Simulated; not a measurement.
A starting guess for W₂N:

```yaml
crystal:
  lattice:
    - [2.91315, 0.00000, 0.00000]
    - [-1.45658, 2.52286, 0.00000]
    - [0.00000, 0.00000, 4.69952]
  atoms:
    - { symbol: N, position: [0.00000, 0.00000, 0.00000] }
    - { symbol: W, position: [0.33333, 0.66667, 0.25200] }
    - { symbol: W, position: [0.66667, 0.33333, 0.74800] }
```

**Question.** What pressure and largest force component does the unnamed program at the r²SCAN level (PAW) find here?

**Answer.** 29.7 GPa and 2.78 eV/Å.

**Question.** Cell and atoms are relaxed under the start's symmetry. What changes?

**Answer.** The volume grows by 5.8 % and the energy changes by -245 meV/atom; space group P-3m1. Structure at the end of this first relaxation, on a coarse k-mesh:
```yaml
crystal:
  lattice:
    - [2.78683, 0.00000, 0.00000]
    - [-1.39341, 2.41346, 0.00000]
    - [0.00000, 0.00000, 5.43552]
  atoms:
    - { symbol: N, position: [0.00000, 0.00000, 0.00000] }
    - { symbol: W, position: [0.33333, 0.66667, 0.26906] }
    - { symbol: W, position: [0.66667, 0.33333, 0.73094] }
```

A made-up cell: these elements were put on the sites of a structure type; neither database checked (COD, Materials Project) lists it. Its standing as an ambient phase is unchecked. The cell was relaxed with r²SCAN under the symmetry of its start; whether a distortion lowers the energy is not shown. The run is not spin-polarised. Scalar-relativistic: spin–orbit coupling is off unless named, which matters more the heavier the elements.

Potentials: the later of the program's two PAW sets.
